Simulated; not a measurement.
Crystals of one structure type (rock salt) and one family of elements, relaxed and computed with LDA in a plane-wave PAW code.

| crystal | V (Å³/atom) | B₀ by P(V) fit (GPa) |
|---|---|---|
| ScAs | 19.19 | 99.0 |
| ScBi | 25.34 | 69.6 |
| LuSb | 26.05 | 72.9 |
| YSb | 27.82 | ? |
| LuBi | 27.84 | 66.1 |
| LaAs | 27.87 | 75.1 |
| LaSb | 32.78 | 60.8 |

Q: Fit a straight line to ln B₀ against ln V and predict the withheld value.

A: Least squares on the 6 shown rows: ln B₀ = -0.89 × ln V + (7.197), with a scatter of 5 %. For YSb this gives 69.2. The run itself gave 69.9, within the scatter.

Standing as an ambient phase not checked: ScAs, rock salt; ScBi, rock salt; LuSb, rock salt; YSb, rock salt; LuBi, rock salt; LaAs, rock salt; LaSb, rock salt. All cells were relaxed under the symmetry of their starts (and spin orders); stability against distortions was not tested throughout. Rows with no word on spin ran without spin polarisation. Scalar-relativistic: spin–orbit coupling is off unless named, which matters more the heavier the elements.

Potentials: the later of the program's two PAW sets.
